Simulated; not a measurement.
Input file for the program:

Input:
```yaml
crystal:
  lattice:
    - [2.8140307491, 0.0, 0.0]
    - [-1.4070153746, 2.4370221158, 0.0]
    - [0.0, 0.0, 9.3430703996]
  atoms:
    - { symbol: Ag, position: [0.0, 0.0, 0.0] }
    - { symbol: Ag, position: [0.0, 0.0, 0.5] }
    - { symbol: Ag, position: [0.3333333333, 0.6666666667, 0.25] }
    - { symbol: Ag, position: [0.6666666667, 0.3333333333, 0.75] }
kpoints:
  mp_grid: { grid: [17, 17, 5] }
basis: { xc_grid: 2 }
hamiltonian:
  xc: lda
  pseudopotentials: { paw: { folder: ./paw }, kind: paw }
scf:
  occupations: { method: gaussian, width: 0.1 }
relax:
  f_tol: 0.01
  max_steps: 60
  cell: { stress_tol: 0.015 }
output: { eigenvalues: true }
```

Output (shortened):

```
Pseudopotential: Ag, paw, valence charge 19
Functional definition: SPW92
Crystal: 4 atoms, lattice volume = 64.073 Å³
Basis set: ecut = 420 eV, 1267 PW (Γ), exchange–correlation on 40×40×128 points (8 copies of the dense FFT grid, shifted against one another)
Bands: 46, of which v1, the nominal top of the filled ones, is band 38 counted from 1 (37 counted from 0)
Symmetry: 24 space group operations
Space group: P63/mmc (ITA 194), of the structure as read, at distance tolerance 4.0e-5 Å
k-points: 99 of 1445
SCF iter   1: F=—  HF=-29834.419487 eV  |F-HF|=—  |Δ(HF+E_count)|=         —  Δρ=9.26e-2  dr2=5.63e0  ethr=3.10e-3  ⟨swp⟩=5.3  Hψ=14539  notcnv=0  defer=73
preconditioner: auto → Kerker (q_TF=auto, 2.807 Å⁻¹)
SCF iter   2: F=—  HF=-29832.989978 eV  |F-HF|=—  |Δ(HF+E_count)|=    1.43e0  Δρ=3.01e-2  dr2=5.87e-1  ethr=3.10e-3  ⟨swp⟩=2.1  Hψ=7920  notcnv=0  defer=252
SCF iter   3: F=—  HF=-29832.799909 eV  |F-HF|=—  |Δ(HF+E_count)|=   1.90e-1  Δρ=1.14e-2  dr2=6.03e-2  ethr=7.73e-4  ⟨swp⟩=2.2  Hψ=6825  notcnv=0  defer=253
SCF iter   4: F=—  HF=-29832.788848 eV  |F-HF|=—  |Δ(HF+E_count)|=   1.11e-2  Δρ=2.59e-3  dr2=2.10e-3  ethr=7.93e-5  ⟨swp⟩=2.4  Hψ=7217  notcnv=0  defer=253
SCF iter   5: F=—  HF=-29832.788847 eV  |F-HF|=—  |Δ(HF+E_count)|=   8.79e-7  Δρ=3.70e-4  dr2=8.36e-5  ethr=2.76e-6  ⟨swp⟩=2.6  Hψ=8207  notcnv=0  defer=253
SCF iter   6: F=—  HF=-29832.788862 eV  |F-HF|=—  |Δ(HF+E_count)|=   1.49e-5  Δρ=1.16e-4  dr2=7.79e-6  ethr=1.10e-7  ⟨swp⟩=2.4  Hψ=7147  notcnv=0  defer=253
SCF iter   7: F=—  HF=-29832.788861 eV  |F-HF|=—  |Δ(HF+E_count)|=   1.25e-6  Δρ=4.96e-5  dr2=1.25e-6  ethr=1.03e-8  ⟨swp⟩=2.0  Hψ=7651  notcnv=0  defer=253
SCF iter   8: F=-29832.788860 eV  HF=-29832.788860 eV  |F-HF|=4.41e-8  |Δ(HF+E_count)|=   2.23e-7  Δρ=1.31e-5  dr2=9.84e-8  ethr=1.32e-10  ⟨swp⟩=7.7  Hψ=21598  notcnv=0
SCF 1 converged in 8 iterations: F = -29832.788860 eV  dr2 = 9.84e-8
relax step   1: F+E_penalty+E_count = -29832.78886044 eV  Δ(F+E_penalty+E_count) = +0.000e0 eV  max|allowed force component| = 2.371e-17 eV/Å  Δτ_max = 0.0000 Å  P = +0.031 GPa  Ω = 64.073 Å³  (8 SCF iters, dr2 threshold 1.00e-7 eV, accepted)
Crystal: 4 atoms, lattice volume = 64.082 Å³
Basis set: ecut = 420 eV, 1279 PW (Γ), exchange–correlation on 40×40×128 points (8 copies of the dense FFT grid, shifted against one another)
iter 1 solved again at ethr=1.69e-7 eV; its pass at ethr=3.10e-3 eV (dr2=1.28e-4 eV) is discarded
SCF iter   1: F=—  HF=-29832.789456 eV  |F-HF|=—  |Δ(HF+E_count)|=         —  Δρ=2.42e-4  dr2=1.34e-5  ethr=1.69e-7  ⟨swp⟩=2.2  Hψ=18325  notcnv=0
preconditioner: auto → Kerker (q_TF=auto, 2.807 Å⁻¹)
SCF iter   2: F=—  HF=-29832.789453 eV  |F-HF|=—  |Δ(HF+E_count)|=   3.35e-6  Δρ=1.37e-4  dr2=4.32e-6  ethr=1.76e-8  ⟨swp⟩=1.1  Hψ=4570  notcnv=0
SCF iter   3: F=-29832.789452 eV  HF=-29832.789452 eV  |F-HF|=3.57e-8  |Δ(HF+E_count)|=   9.03e-7  Δρ=1.65e-5  dr2=1.03e-7  ethr=5.26e-10  ⟨swp⟩=2.9  Hψ=17874  notcnv=0
SCF 2 converged in 3 iterations: F = -29832.789452 eV  dr2 = 1.03e-7
relax step   2: F+E_penalty+E_count = -29832.78945156 eV  Δ(F+E_penalty+E_count) = -5.911e-4 eV  max|allowed force component| = 9.830e-18 eV/Å  Δτ_max = 0.0000 Å  P = -0.002 GPa  Ω = 64.082 Å³  energy of the carried Pulay correction = -6.636e-6 eV  (3 SCF …
Crystal: 4 atoms, lattice volume = 64.070 Å³
iter 1 solved again at ethr=1.61e-8 eV; its pass at ethr=3.10e-3 eV (dr2=1.22e-5 eV) is discarded
SCF iter   1: F=—  HF=-29832.789489 eV  |F-HF|=—  |Δ(HF+E_count)|=         —  Δρ=8.32e-5  dr2=1.72e-6  ethr=1.61e-8  ⟨swp⟩=2.5  Hψ=17852  notcnv=0
preconditioner: auto → Kerker (q_TF=auto, 2.807 Å⁻¹)
SCF iter   2: F=—  HF=-29832.789488 eV  |F-HF|=—  |Δ(HF+E_count)|=   2.87e-7  Δρ=4.85e-5  dr2=6.01e-7  ethr=2.26e-9  ⟨swp⟩=1.1  Hψ=4562  notcnv=0
SCF iter   3: F=-29832.789488 eV  HF=-29832.789488 eV  |F-HF|=2.80e-9  |Δ(HF+E_count)|=   7.19e-8  Δρ=4.74e-6  dr2=1.18e-8  ethr=3.90e-11  ⟨swp⟩=3.2  Hψ=17791  notcnv=0
SCF 3 converged in 3 iterations: F = -29832.789488 eV  dr2 = 1.18e-8
relax step   3: F+E_penalty+E_count = -29832.78948833 eV  Δ(F+E_penalty+E_count) = -3.677e-5 eV  max|allowed force component| = 2.139e-17 eV/Å  Δτ_max = 0.0000 Å  P = +0.022 GPa  Ω = 64.070 Å³  energy of the carried Pulay correction = -3.156e-6 eV  (3 SCF …
Crystal: 4 atoms, lattice volume = 64.097 Å³
iter 1 solved again at ethr=9.34e-10 eV; its pass at ethr=3.10e-3 eV (dr2=7.10e-7 eV) is discarded
SCF iter   1: F=—  HF=-29832.789478 eV  |F-HF|=—  |Δ(HF+E_count)|=         —  Δρ=4.36e-5  dr2=1.29e-6  ethr=9.34e-10  ⟨swp⟩=2.0  Hψ=17903  notcnv=0
preconditioner: auto → Kerker (q_TF=auto, 2.807 Å⁻¹)
SCF iter   2: F=—  HF=-29832.789478 eV  |F-HF|=—  |Δ(HF+E_count)|=   3.35e-7  Δρ=1.86e-5  dr2=1.84e-7  ethr=9.34e-10  ⟨swp⟩=2.0  Hψ=6587  notcnv=0
SCF iter   3: F=—  HF=-29832.789477 eV  |F-HF|=—  |Δ(HF+E_count)|=   4.59e-8  Δρ=7.17e-6  dr2=2.07e-8  ethr=2.42e-10  ⟨swp⟩=2.2  Hψ=6236  notcnv=0
SCF iter   4: F=-29832.789477 eV  HF=-29832.789477 eV  |F-HF|=2.66e-10  |Δ(HF+E_count)|=   1.88e-9  Δρ=1.29e-6  dr2=6.64e-10  ethr=1.81e-12  ⟨swp⟩=2.4  Hψ=16527  notcnv=0
SCF 4 converged in 4 iterations: F = -29832.789477 eV  dr2 = 6.64e-10
relax step   4: F+E_penalty+E_count = -29832.78947749 eV  Δ(F+E_penalty+E_count) = +1.085e-5 eV  max|allowed force component| = 9.252e-18 eV/Å  Δτ_max = 0.0000 Å  P = -0.035 GPa  Ω = 64.097 Å³  energy of the carried Pulay correction = -1.291e-5 eV  (4 SCF …
Crystal: 4 atoms, lattice volume = 64.080 Å³
iter 1 solved again at ethr=3.96e-10 eV; its pass at ethr=3.10e-3 eV (dr2=3.01e-7 eV) is discarded
SCF iter   1: F=—  HF=-29832.789485 eV  |F-HF|=—  |Δ(HF+E_count)|=         —  Δρ=2.80e-5  dr2=5.34e-7  ethr=3.96e-10  ⟨swp⟩=2.0  Hψ=17903  notcnv=0
preconditioner: auto → Kerker (q_TF=auto, 2.807 Å⁻¹)
SCF iter   2: F=—  HF=-29832.789485 eV  |F-HF|=—  |Δ(HF+E_count)|=   1.43e-7  Δρ=1.14e-5  dr2=7.09e-8  ethr=3.96e-10  ⟨swp⟩=2.0  Hψ=6590  notcnv=0
SCF iter   3: F=—  HF=-29832.789485 eV  |F-HF|=—  |Δ(HF+E_count)|=   1.89e-8  Δρ=4.48e-6  dr2=7.89e-9  ethr=9.33e-11  ⟨swp⟩=2.3  Hψ=6307  notcnv=0
SCF iter   4: F=—  HF=-29832.789485 eV  |F-HF|=—  |Δ(HF+E_count)|=  8.29e-10  Δρ=7.96e-7  dr2=2.11e-10  ethr=1.04e-11  ⟨swp⟩=2.8  Hψ=8027  notcnv=0
SCF iter   5: F=—  HF=-29832.789485 eV  |F-HF|=—  |Δ(HF+E_count)|=  1.46e-11  Δρ=1.42e-7  dr2=1.23e-11  ethr=1.00e-12  ⟨swp⟩=1.0  Hψ=4554  notcnv=0
SCF iter   6: F=-29832.789485 eV  HF=-29832.789485 eV  |F-HF|=3.64e-12  |Δ(HF+E_count)|=  3.64e-12  Δρ=3.01e-8  dr2=6.04e-13  ethr=1.00e-12  ⟨swp⟩=4.1  Hψ=14722  notcnv=0
SCF 5 converged in 6 iterations: F = -29832.789485 eV  dr2 = 6.04e-13
relax step   5: F+E_penalty+E_count = -29832.78948533 eV  Δ(F+E_penalty+E_count) = +3.004e-6 eV  max|allowed force component| = 3.180e-17 eV/Å  Δτ_max = 0.0000 Å  P = +0.000 GPa  Ω = 64.080 Å³  energy of the carried Pulay correction = -6.887e-6 eV  (6 SCF iters, accepted)
Crystal: 4 atoms, lattice volume = 64.080 Å³
iter 1 solved again at ethr=1.65e-9 eV; its pass at ethr=3.10e-3 eV (dr2=1.25e-6 eV) is discarded
SCF iter   1: F=—  HF=-29832.789486 eV  |F-HF|=—  |Δ(HF+E_count)|=         —  Δρ=5.14e-5  dr2=3.69e-8  ethr=1.65e-9  ⟨swp⟩=4.1  Hψ=28225  notcnv=0
preconditioner: auto → Kerker (q_TF=auto, 2.807 Å⁻¹)
SCF iter   2: F=—  HF=-29832.789486 eV  |F-HF|=—  |Δ(HF+E_count)|=   6.20e-7  Δρ=2.62e-5  dr2=9.64e-9  ethr=4.86e-11  ⟨swp⟩=1.1  Hψ=4562  notcnv=0
SCF iter   3: F=—  HF=-29832.789487 eV  |F-HF|=—  |Δ(HF+E_count)|=   2.33e-7  Δρ=2.65e-7  dr2=2.36e-11  ethr=1.27e-11  ⟨swp⟩=1.0  Hψ=4554  notcnv=0
SCF iter   4: F=-29832.789487 eV  HF=-29832.789487 eV  |F-HF|=0.00e0  |Δ(HF+E_count)|=  7.28e-12  Δρ=1.08e-7  dr2=1.44e-12  ethr=1.00e-12  ⟨swp⟩=6.3  Hψ=19437  notcnv=0
SCF 6 converged in 4 iterations: F = -29832.789487 eV  dr2 = 1.44e-12
relax step   6: F+E_penalty+E_count = -29832.78948651 eV  Δ(F+E_penalty+E_count) = -1.177e-6 eV  max|allowed force component| = 2.718e-17 eV/Å  Δτ_max = 0.0000 Å  P = +0.000 GPa  Ω = 64.080 Å³  stress off target by 1.13e-3 GPa  SCF on the basis re-selected at …
basis re-selected at this cell: Δ(F+E_penalty+E_count) = -1.177e-6 eV, ΔP =  0.000 GPa vs the last step
the relaxation is at rest under the 24 symmetry operations that the run kept from its start: a minimum is not shown …
SCF converged after 4 iterations
Stability not checked: this state was not tested for a lower state beside it, because too few of the mixer's solves of this state at the end of the SCF gave a …
Free energy (F): -29832.789487 eV
Harris-Foulkes:  -29832.789487 eV  (|F-HF|=0.00e0)
Internal energy: -29832.783776 eV  (E = F + TS)
E sigma→0 (E₀):  -29832.786631 eV
Entropy (-TS):   -0.005710 eV (-1.428 meV/atom)
Fermi energy:    18.421761 eV
--- Per-component energies (eV) ---
  E_band       = -873.723732
  E_kinetic    = 1873.270464
  E_local      = -7960.560555  (includes V_loc(G=0)·N_el)
  E_nonlocal   = 154.698128
  E_hartree    = 3936.043676
  E_xc         = -634.542544
  E_vxc        = -807.250003  (∫ρ·V_xc dr)
  E_paw        = -15293.257625  (= ΣΔE_a)
  E_vpaw       = -2005.970375  (= ΣTr[D̂ρ^β])
  E_aug_tail   = 0.001354  (compensation charges beyond the density's cutoff)
  E_ewald      = -11911.335906
  E_core_change = 2.899232  (= ΣΔE_core)
  E_smearing   = -0.005710  (= −TS)
  E_closure    = 0.000000  (closes the sum)
  Σ components = -29832.789487   (vs F -29832.789487, Δ=0.00e0)
  [band-id]    e_kinetic+e_local+e_nonlocal+2·e_hartree+e_vxc+e_vpaw+e_augmentation_tail = -873.723636   (vs E_band -873.723732, Δ=9.57e-5)
--- Forces (eV/Å), atoms counted from 1 ---
  atom   1  Ag     0.00000000     0.00000000     0.00000000
  atom   2  Ag     0.00000000     0.00000000     0.00000000
  atom   3  Ag     0.00000000     0.00000000     0.00000000
  atom   4  Ag     0.00000000     0.00000000     0.00000000
  max |Σ_I F_I| component: 2.31e-18 eV/Å
--- Stress (GPa, compression-positive) ---
       -0.000481       0.000000       0.000000
        0.000000      -0.000481       0.000000
        0.000000       0.000000       0.001131
  P = ⅓ Tr σ = 0.0001 GPa (0.001 kbar)
--- Band table (eV; the first three rows and the last of 99) ---
  k-point 0: bands = ["-73.6443", "-73.6347", "-73.6313", "-73.6216", "-37.2657", "-37.1647", "-37.1623", "-37.0936", "-37.0936", "-37.0805", "-37.0805", "-37.0765", "-37.0765", "-37.0634", "-37.0634", "-37.0603", "9.9514", "11.4086", "11.4125", "11.4715", …
  k-point 1: bands = ["-73.6438", "-73.6368", "-73.6291", "-73.6222", "-37.2607", "-37.1952", "-37.1317", "-37.0928", "-37.0928", "-37.0835", "-37.0835", "-37.0735", "-37.0735", "-37.0653", "-37.0641", "-37.0641", "10.0329", "11.0627", "11.4873", "11.5634", …
  k-point 2: bands = ["-73.6422", "-73.6398", "-73.6262", "-73.6238", "-37.2463", "-37.2237", "-37.1030", "-37.0907", "-37.0907", "-37.0875", "-37.0875", "-37.0801", "-37.0695", "-37.0695", "-37.0662", "-37.0662", "10.2703", "10.6364", "11.5281", "11.5711", …
  k-point 98: bands = ["-73.6164", "-73.6164", "-73.6129", "-73.6128", "-37.2313", "-37.2312", "-37.2212", "-37.2139", "-37.1988", "-37.1961", "-37.1820", "-37.1763", "-37.1276", "-37.1200", "-37.1151", "-37.1124", "12.1552", "12.1627", "12.4513", "12.4974", …
--- Relaxed structure (5 steps of the walk, 4 accepted, 1 SCFs on fresh bases) ---
  F+E_penalty+E_count = -29832.78948651 eV   max|allowed force component| = 2.718e-17 eV/Å   (the final SCF, on the basis selected at the relaxed cell)
  cell:  # Å, volume = 64.0803 Å³
    - [2.8205076707870758, 2.893389321893504e-11, 0.0]
    - [-1.4102538354185954, 2.4426312944560165, 0.0]
    - [0.0, 0.0, 9.301204354881293]
  atoms:
    - { symbol: Ag, position: [0.0, 0.0, 0.0] }
    - { symbol: Ag, position: [0.0, 0.0, 0.4999999999999999] }
    - { symbol: Ag, position: [0.33333333333333326, 0.6666666666666666, 0.24999999999999994] }
    - { symbol: Ag, position: [0.6666666666666666, 0.33333333333333326, 0.7499999999999998] }
```

Cost: very roughly 60 core-seconds on shared cores.

Space group P6_3/mmc (dhcp (α-La type)). The workflow started from a Materials Project entry (that database holds measured and hypothetical structures alike); the Crystallography Open Database files this formula in space group No. 194, but the cells were not matched. It is not the phase usual at ambient conditions (space group No. 225). Symmetry was held in the LDA relaxation; whether a distortion lowers the energy is not shown. The run is not spin-polarised. Spin–orbit coupling is left out wherever it is not named.

Potentials: the earlier of the program's two PAW sets. The files were generated under PBE; for other functionals the program regenerates the frozen cores, and for LDA and PBEsol the local potential too.

The program is a plane-wave DFT code.
